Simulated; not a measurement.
FeBiO₃ (cubic perovskite, space group No. 221) under volume change, r²SCAN in a plane-wave PAW code, atoms relaxed at each volume with the cell held fixed in its cubic shape.

| V (Å³/atom) | E − E(relaxed) (meV/atom) | P (GPa) | gap on the k-mesh (eV) |
|---|---|---|---|
| 10.751 | ___ | ___ | ___ |
| 11.105 | ___ | ___ | ___ |
| 11.460 | 6.6 | 6.12 | 0.19 |
| 11.814 | 0.0 | 0.00 | 0.26 |
| 12.168 | 5.9 | -5.20 | 0.33 |
| 12.523 | 22.5 | -9.63 | 0.39 |
| 12.877 | 48.0 | -13.39 | 0.44 |

Question: Complete the blanks.

Answer: 
- 11.105, E − E(relaxed) (meV/atom): 27.9
- 11.105, P (GPa): 13.32
- 11.105, gap on the k-mesh (eV): 0.10
- 10.751, E − E(relaxed) (meV/atom): 66.4
- 10.751, P (GPa): 21.72
- 10.751, gap on the k-mesh (eV): 0.02

Question: What does a third-order Birch–Murnaghan fit give for V₀, B₀ and B′?

Answer: V₀ = 11.81 Å³/atom, B₀ = 188 GPa, B′ = 4.3.

Space group Pm-3m (cubic perovskite). A made-up cell: these elements were put on the sites of a structure type; neither database checked (COD, Materials Project) lists it. It is not the phase usual at ambient conditions (space group No. 161). The r²SCAN relaxation kept the symmetry of its start, as lowered by the spin order; whether a distortion lowers the energy is not shown. The final state is antiferromagnetic, chosen from 4 collinear starts compared on coarse meshes (ties went to the first, and starts can fall back to one state), not a proven ground state. Other orbital occupations within this spin state were not tried. No Hubbard U is applied. Scalar-relativistic: spin–orbit coupling is off unless named, which matters more the heavier the elements.

Potentials: the later of the program's two PAW sets.
